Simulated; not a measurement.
A starting guess for SnO$_{2}$:

```yaml
crystal:
  lattice:
    - [3.60953, 0.00000, 0.00000]
    - [0.00000, 3.60953, 0.00000]
    - [0.00000, 0.00000, 5.19371]
  atoms:
    - { symbol: Sn, position: [0.00000, 0.00000, 0.00000] }
    - { symbol: Sn, position: [0.50000, 0.50000, 0.50000] }
    - { symbol: O, position: [0.00000, 0.50000, 0.20330] }
    - { symbol: O, position: [0.00000, 0.50000, 0.70330] }
    - { symbol: O, position: [0.50000, 0.00000, 0.29670] }
    - { symbol: O, position: [0.50000, 0.00000, 0.79670] }
```

Q: What pressure and largest force component does PBE (plane waves, PAW) find here?

A: 3.9 GPa and 0.35 eV/Å.

Q: Cell and atoms are relaxed under the start's symmetry. What changes?

A: The volume grows by 5.5 % and the energy changes by -35 meV/atom; space group P4_2/nmc. Structure at the end of this first relaxation, on a coarse k-mesh:
```yaml
crystal:
  lattice:
    - [3.59276, 0.00000, 0.00000]
    - [0.00000, 3.59276, 0.00000]
    - [0.00000, 0.00000, 5.53192]
  atoms:
    - { symbol: Sn, position: [0.00000, 0.00000, 0.00000] }
    - { symbol: Sn, position: [0.50000, 0.50000, 0.50000] }
    - { symbol: O, position: [0.00000, 0.50000, 0.17682] }
    - { symbol: O, position: [0.00000, 0.50000, 0.67682] }
    - { symbol: O, position: [0.50000, 0.00000, 0.32318] }
    - { symbol: O, position: [0.50000, 0.00000, 0.82318] }
```

The cell is a constructed one: a structure type filled with these elements; neither database checked (COD, Materials Project) lists it. It is not the phase usual at ambient conditions (space group No. 136). The cell was relaxed with PBE under the symmetry of its start; whether a distortion lowers the energy is not shown. Scalar-relativistic: spin–orbit coupling is off unless named, which matters more the heavier the elements.

Potentials: the later of the program's two PAW sets.
